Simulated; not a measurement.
Relaxed-ion elastic tensor of CdO (CsCl type, Pm-3m) in GPa (Voigt order), plane-wave PAW PBEsol; density 8.91 g/cm³, 11.96 Å³ per atom.

```
  328   62.3   62.3    0.0    0.0    0.0
 62.3    328   62.3    0.0    0.0    0.0
 62.3   62.3    328    0.0    0.0    0.0
  0.0    0.0    0.0  -25.7    0.0    0.0
  0.0    0.0    0.0    0.0  -25.7    0.0
  0.0    0.0    0.0    0.0    0.0  -25.7
```

Q: Is the crystal mechanically stable?

A: No: the smallest eigenvalue of C is -25.7 GPa.

The start of the workflow was typed in or built on a structure type; neither database checked (COD, Materials Project) lists it. It is not the phase usual at ambient conditions (space group No. 225). The cell was relaxed with PBEsol under the symmetry of its start. At this level the phase is mechanically unstable. As this level gives no gap, shear constants depend on the k-mesh and smearing (Fermi–Dirac, 0.1 eV here).

Potentials: the earlier of the program's two PAW sets. The files were generated under PBE; for other functionals the program regenerates the frozen cores, and for LDA and PBEsol the local potential too.
